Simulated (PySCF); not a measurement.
# Data sheet of C5H4F2O (SMILES O=C1/C(=C/F)C[C@H]1F)

```csv
quantity,value,level,conditions
dipole moment,2.88 D,"CAM-B3LYP/def2-TZVP, PySCF",[1]
dipole moment,2.85 D,"PBE/def2-TZVP, PySCF",[1]
highest occupied level,-9.14 eV,"CAM-B3LYP/def2-TZVP, PySCF",[1]
highest occupied level,-6.04 eV,"PBE/def2-TZVP, PySCF",[1]
orbital gap,7.98 eV,"CAM-B3LYP/def2-TZVP, PySCF",[1]
orbital gap,2.86 eV,"PBE/def2-TZVP, PySCF",[1]
```

[1] gas phase, geometry PBE0-D3(BJ)/def2-SVP.

Levels differ between rows, so values are not all on one footing.
